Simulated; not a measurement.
Consider the following.

InCo3SnS2:
```cif
data_Co9In3S6Sn3
_chemical_formula_sum 'In3 Co9 Sn3 S6'
_space_group_name_H-M_alt 'R-3m :H'
_space_group_IT_number 166
_space_group_name_Hall '-R 3 2"'
_cell_length_a 5.21725
_cell_length_b 5.21725
_cell_length_c 13.38999
_cell_angle_alpha 90.000
_cell_angle_beta 90.000
_cell_angle_gamma 120.000
loop_
_atom_site_label
_atom_site_type_symbol
_atom_site_symmetry_multiplicity
_atom_site_Wyckoff_symbol
_atom_site_fract_x
_atom_site_fract_y
_atom_site_fract_z
_atom_site_occupancy
In1 In 3 b 0.00000 0.00000 0.50000 1
Co1 Co 9 e 0.00000 0.50000 0.00000 1
Sn1 Sn 3 a 0.00000 0.00000 0.00000 1
S1 S 6 c 0.00000 0.00000 0.22019 1
```
(The calculation used a cell of 7 atoms; values per cell refer to that cell.)

This is the PBEsol-relaxed structure.

**Question.** All from the unnamed program at the PBEsol level (PAW), unless another level is named. Give the Born charges (a third of the trace).

**Answer.** In +3.28, Co -3.26, Sn +5.60, S +0.45 e.

**Question.** Next, the Bader charges?

**Answer.** In +0.70, Co +0.01, Sn +0.65, S -0.69 e.

**Question.** Next, the electronic dielectric constant ε∞ (DFPT)?

**Answer.** 49.1 (xx = yy), 22.8 (zz).

The workflow started from a Materials Project entry (that database holds measured and hypothetical structures alike); the Crystallography Open Database copy checked does not list it. Its standing as an ambient phase is unchecked. The PBEsol relaxation kept the symmetry of its start; its stability against distortions is not shown here. No spin polarisation was allowed. Scalar-relativistic: spin–orbit coupling is off unless named, which matters more the heavier the elements.

Potentials: the later of the program's two PAW sets.
